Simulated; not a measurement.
MgTi: which magnetic state is lowest?

Theory: DFT PBE, scalar-relativistic, plane waves, PAW.

```
CELL_PARAMETERS angstrom
4.57017 -2.61394 0.00000
4.57017 2.61394 0.00000
-3.36618 0.00000 4.85944
ATOMIC_POSITIONS crystal
Mg 0.66470 0.33530 0.00000
Mg 0.83752 0.83571 0.50363
Mg 0.16428 0.16248 0.49637
Ti 0.34141 0.00551 0.00707
Ti 0.99449 0.65860 0.99293
Ti 0.49759 0.50241 0.50000
```

| Property | Result |
| --- | --- |
| plane-wave cutoff | 420 eV |
| Γ-centred k-mesh | 8×8×8 |
| occupation rule | Gaussian smearing, 0.1 eV |
| list of starting moments (μB, in atom order) | 0 0 0 1 1 0 |
| check for lower electronic states after the SCF | off |

All runs keep this geometry, which isn't relaxed for the lowest state (largest force there 0.030 eV/Å, pressure 0.0 GPa) and needn't be a stable compound; relaxing each order can shift differences of a few meV. The large starts are 0 0 0 2.5 2.5 0 μB. The small starts are 0 0 0 0.5 0.5 0 μB. Site moments are spin moments in atom-centred spheres that scale with the neighbour distance. The states are those that the runs reached from these starts; a lower one can exist. No antiferromagnetic start is among these.

Question: Starts tried: no spin; ferromagnetic; large parallel starting moments; small parallel starting moments. Which state comes out lowest, and what are the moments?

Answer: Of the states reached here, with no antiferromagnetic start among them, the lowest is ferrimagnetic, reached from every spin-polarised start, with site moments (μB) Ti +0.67 (×2), Ti -0.23.

```json
{"start": "no spin", "ends": "non-magnetic", "energy above lowest (meV/atom)": "4.46", "site moments (μB)": "none over 0.05", "gap on mesh (eV)": "metal", "P (GPa)": "-0.5"}
{"start": "ferromagnetic", "ends": "ferrimagnetic", "energy above lowest (meV/atom)": "0.00", "site moments (μB)": "Ti +0.67 (×2), Ti -0.23", "gap on mesh (eV)": "metal", "P (GPa)": "0.0"}
{"start": "large parallel starting moments", "ends": "ferrimagnetic", "energy above lowest (meV/atom)": "0.00", "site moments (μB)": "Ti +0.67 (×2), Ti -0.23", "gap on mesh (eV)": "metal", "P (GPa)": "0.0"}
{"start": "small parallel starting moments", "ends": "ferrimagnetic", "energy above lowest (meV/atom)": "0.00", "site moments (μB)": "Ti +0.67 (×2), Ti -0.23", "gap on mesh (eV)": "metal", "P (GPa)": "0.0"}
```

1 further run of this set didn't finish or converge.

Cost: 4 runs of about 13 core-minutes in all, on Intel Xeon (Skylake/Cascade Lake) (shared hosts).